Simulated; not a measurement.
Q: NbIr (L1₀ or tetragonal B2, P4/mmm) is relaxed with DFT-PBEsol with PAW potentials. What lattice parameters of the conventional cell result?

A: a = 2.840 Å, c = 3.857 Å.

The workflow started from an entry of the Crystallography Open Database (COD). Its standing as an ambient phase is unchecked. Symmetry was held in the PBEsol relaxation; of distortions, only those at the zone centre were tested. No spin polarisation was allowed. Axis ratios of metals converge slowly with the k-mesh, so a and c are less sure than the volume. Spin–orbit coupling is left out wherever it is not named.

Potentials: the later of the program's two PAW sets.
